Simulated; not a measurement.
Crystals of one structure type (CdI2 type) and one family of elements, relaxed and computed with an electronic-structure code at the PBE+D3(BJ) level (PAW).

| crystal | V (Å³/atom) | B₀ by P(V) fit (GPa) |
|---|---|---|
| SiO2 | 9.58 | 38.4 |
| SnO2 | 13.72 | ? |
| SnS2 | 22.57 | 26.1 |
| SnSe2 | 25.58 | 27.9 |

Fit a straight line to ln B₀ against ln V and predict the withheld value.

Least squares on the 3 shown rows: ln B₀ = -0.37 × ln V + (4.476), with a scatter of 5 %. For SnO2 this gives 33.3. The run itself gave 29.8, outside the scatter. But a line through three points leaves only one degree of freedom, so the scatter understates the uncertainty of a prediction, and this miss alone doesn't show that SnO2 is a special case.

Constructed cells (a structure type filled with these elements, in neither database checked): SiO2, CdI2 type; SnO2, CdI2 type. Not the usual ambient phase: SiO2, CdI2 type; SnO2, CdI2 type. All cells were relaxed under the symmetry of their starts (and spin orders); stability against distortions was not tested throughout. Scalar-relativistic: spin–orbit coupling is off unless named, which matters more the heavier the elements.

Potentials: the later of the program's two PAW sets.
